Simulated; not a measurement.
# Data sheet: LuBi (DFT)

LuBi:
```cif
data_Bi4Lu4
_chemical_formula_sum 'Lu4 Bi4'
_space_group_name_H-M_alt 'Fm-3m'
_space_group_IT_number 225
_space_group_name_Hall '-F 4 2 3'
_cell_length_a 6.20096
_cell_length_b 6.20096
_cell_length_c 6.20096
_cell_angle_alpha 90.000
_cell_angle_beta 90.000
_cell_angle_gamma 90.000
loop_
_atom_site_label
_atom_site_type_symbol
_atom_site_symmetry_multiplicity
_atom_site_Wyckoff_symbol
_atom_site_fract_x
_atom_site_fract_y
_atom_site_fract_z
_atom_site_occupancy
Lu1 Lu 4 b 0.50000 0.50000 0.50000 1
Bi1 Bi 4 a 0.00000 0.00000 0.00000 1
```
(The calculation used a cell of 2 atoms; values per cell refer to that cell.)

Space group Fm-3m (No. 225), rock salt; conventional cell a = 6.201 Å, b = 6.201 Å, c = 6.201 Å, α = 90.00°, β = 90.00°, γ = 90.00°.

Method: r²SCAN in a plane-wave PAW code. The cell and atoms are relaxed at this level. Other levels are named where they apply.

**Cell and energy**

| Quantity | Result |
|---|---|
| Volume per atom | 29.80 Å³ |
| Density | 10.70 g/cm³ |
| Formation energy from the elements (no fitted shifts) | -0.92 eV/atom |

**Electronic structure**

| Item | Result |
|---|---|
| Electronic character | metallic (no gap) |
| Density of states at the Fermi level | 0.10 states/eV per atom (mean over ±0.08 eV) |
| Gap with spin–orbit coupling | none (metallic) |

**Mechanics**

| Item | Value |
|---|---|
| Bulk modulus (Birch–Murnaghan fit) | 60.3 GPa |
| Pressure derivative B′ | 4.1 |
| Elastic constants (relaxed ions, GPa) | C11 = 144, C12 = 18.8, C44 = 28.7 |
| Mechanical stability | stable (all eigenvalues of C positive) |
| Hill bulk and shear moduli | 60.7 and 39.5 GPa |
| Young's modulus | 97.3 GPa |
| Poisson's ratio | 0.23 |
| Debye temperature from the elastic constants | 204 K |

**Phonons**

| Property | Result |
|---|---|
| Highest zone-centre frequency | 14.2 meV |
| Zone-centre stability | no imaginary mode at Γ |

**Charges**

| Property | Value |
|---|---|
| Bader charges | Lu +1.67, Bi -1.67 e |

The workflow started from a Materials Project entry (that database holds measured and hypothetical structures alike); the Crystallography Open Database copy checked does not list it. Its standing as an ambient phase is unchecked. The r²SCAN relaxation kept the symmetry of its start. As this level gives no gap, shear constants depend on the k-mesh and smearing (Fermi–Dirac, 0.1 eV here). As this level gives no gap, phonon frequencies hold no LO–TO term and depend on the k-mesh and smearing (Fermi–Dirac, 0.1 eV here). The references are the lowest solids computed at this level, not always the standard phases. Scalar-relativistic: spin–orbit coupling is off unless named, which matters more the heavier the elements.

Potentials: the later of the program's two PAW sets.
